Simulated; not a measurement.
One crystal and one scan (frozen-phonon scan) at two levels, PBE (plane waves to 420 eV, PAW, scalar-relativistic) and PBEsol (plane waves to 420 eV, PAW, scalar-relativistic), each from its own relaxed cell and on its own mesh. The cell shown is that of PBE.

Relaxed hypothetical Ag (diamond):

```yaml
crystal:
  lattice:
    - [0.00000, 6.21783, 6.21783]
    - [3.10891, 0.00000, 3.10891]
    - [3.10891, 3.10891, 0.00000]
  atoms:
    - { symbol: Ag, position: [0.37500, 0.75000, 0.75000] }
    - { symbol: Ag, position: [0.87500, 0.75000, 0.75000] }
    - { symbol: Ag, position: [0.25000, 0.50000, 0.50000] }
    - { symbol: Ag, position: [0.75000, 0.50000, 0.50000] }
```

The atoms are displaced by Q × the pattern below (from a DFPT mode at L = (0.5, 0.0, 0.0), largest move 1; Q in Å), at fixed cell. It is one choice among 2 degenerate patterns. (q is in reciprocal vectors of the primitive cell; the cell shown is doubled to hold the pattern.)

```json
[
 {"atom": "Ag1", "x": "0.285", "y": "-0.520", "z": "0.805"},
 {"atom": "Ag2", "x": "-0.285", "y": "0.520", "z": "-0.805"},
 {"atom": "Ag3", "x": "0.285", "y": "-0.520", "z": "0.805"},
 {"atom": "Ag4", "x": "-0.285", "y": "0.520", "z": "-0.805"}
]
```

Ag was placed on the diamond prototype; in this space group it isn't among the measured cells at hand, so it is a hypothetical phase, unless it forms under other conditions; the measured ambient cells at hand have space group No. 225. Ag was relaxed with its symmetry unable to fall. With partly filled bands, energies and forces of such displacements shift with the k mesh and the smearing. Percentages come from the unrounded values.

Results of PBE:

| Quantity | Result |
|---|---|
| Lattice constant a (Å) | 6.218 |
| Harmonic wavenumber from the curvature (finite differences) (cm⁻¹ (negative: imaginary)) | -31 |

Task: Estimate the PBEsol values.

Result: 
```csv
quantity,PBEsol,PBE − PBEsol
Lattice constant a (Å),6.038,+0.180 (+3.0 %)
Harmonic wavenumber from the curvature (finite differences) (cm⁻¹ (negative: imaginary)),-38,+7 (+18 %)
```

PBE gives the higher value for: lattice constant a; harmonic wavenumber from the curvature. Neither level is exact: the differences show how much the result hangs on the functional.

(A displaced cell: forces are minus the slopes of the energy, force constants its curvatures, and phonons follow from these.)
